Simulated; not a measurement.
Relaxed-ion elastic tensor of TeMo (CsCl type, Pm-3m) in GPa (Voigt order), the unnamed program at the PBEsol level (PAW); density 10.38 g/cm³, 17.89 Å³ per atom.

```
      1     2     3    4    5    6
-  ----  ----  ----  ---  ---  ---
1   341  90.4  90.4  0.0  0.0  0.0
2  90.4   341  90.4  0.0  0.0  0.0
3  90.4  90.4   341  0.0  0.0  0.0
4   0.0   0.0   0.0  106  0.0  0.0
5   0.0   0.0   0.0  0.0  106  0.0
6   0.0   0.0   0.0  0.0  0.0  106
```

### Question
Is the crystal mechanically stable?

### Answer
Yes: the smallest eigenvalue of C is 106 GPa.

### Question
Work out the Voigt, Reuss and Hill averages.

### Answer
K_V = 174, K_R = 174, K_H = 174; G_V = 114, G_R = 113, G_H = 113 GPa.

### Question
Give Young's modulus, Poisson's ratio, Pugh's ratio and the universal anisotropy index.

### Answer
E = 9KG/(3K + G) = 279 GPa; ν = 0.23; K/G = 1.53 (brittle by the Pugh limit of 1.75); A_U = 5G_V/G_R + K_V/K_R − 6 = 0.03.

### Question
Estimate the sound speeds and the Debye temperature.

### Answer
v_l = √((K + 4G/3)/ρ) = 5600 m/s, v_t = √(G/ρ) = 3300 m/s, mean 3660 m/s; Θ = (h/k)(3n/4πV)^(1/3) v_m = 417 K.

### Question
Give the Zener ratio and Young's modulus along [100], [110] and [111].

### Answer
A = 2C44/(C11 − C12) = 0.85; 1/E = S11 − 2(S11 − S12 − S44/2)Γ with Γ = 0, 1/4, 1/3 gives 303, 273, 264 GPa.

The start of the workflow was typed in or built on a structure type; neither database checked (COD, Materials Project) lists it. Its standing as an ambient phase is unchecked. Symmetry was held in the PBEsol relaxation; of distortions, only those at the zone centre were tested. The run is not spin-polarised. Its formation energy is positive at this level, so the cell may be metastable or incomplete. As this level gives no gap, shear constants depend on the k-mesh and smearing (Fermi–Dirac, 0.1 eV here). Spin–orbit coupling is left out wherever it is not named.

Potentials: the earlier of the program's two PAW sets. The files were generated under PBE; for other functionals the program regenerates the frozen cores, and for LDA and PBEsol the local potential too.
